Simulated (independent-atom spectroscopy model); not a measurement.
Model calculation of the refractive index n = 1 − δ + i β from Henke atomic scattering factors, independent atoms; the tables cover 30 eV to 30 keV.

The intended calculation: Ti₃MoAs₄, density 6.475 g/cm³, photon energy 1740 eV.

Task: This was typed. What does the program do?

```yaml
formula: Ti3MoAs4
density: 0.6475   # g/cm3
photon_energy: 1740   # eV
```

Result: It runs and returns δ = 3.534e-05, β = 1.099e-05. The density was typed ten times too small, and δ and β scale with it. The sound input gives δ = 3.534e-04 and β = 1.099e-04.
